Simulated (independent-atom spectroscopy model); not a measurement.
## Ion backscattering of Yb₂ZnSe₄

Material: Yb₂ZnSe₄, density 6.264 g/cm³ (from a DFT-relaxed cell). Calculated for a thin film: kinematic factor at the mean atomic weight, Rutherford cross section in the laboratory frame with L'Ecuyer screening, area = atoms × cross section. Energy loss, isotope splitting and nuclear resonances are left out, resolution is ideal, and atoms about as light as the ion give no peak.

Conditions: 1 MeV ⁴He ions, scattering angle 170°.

| energy (keV) | assignment | relative intensity | kinematic factor | cross section (b/sr) |
| --- | --- | --- | --- | --- |
| 784 | Zn | 9.3 | 0.7840 | 4.66 |
| 818 | Se | 47.8 | 0.8176 | 5.99 |
| 912 | Yb | 100.0 | 0.9123 | 25.0 |

Problem. How do the shares of the listed intensity compare with the atomic fractions?

Solution. Yb: 63.6 % of the intensity, 28.6 % of the atoms; Se: 30.4 % of the intensity, 57.1 % of the atoms; Zn: 5.9 % of the intensity, 14.3 % of the atoms. The Rutherford cross section grows roughly as Z².
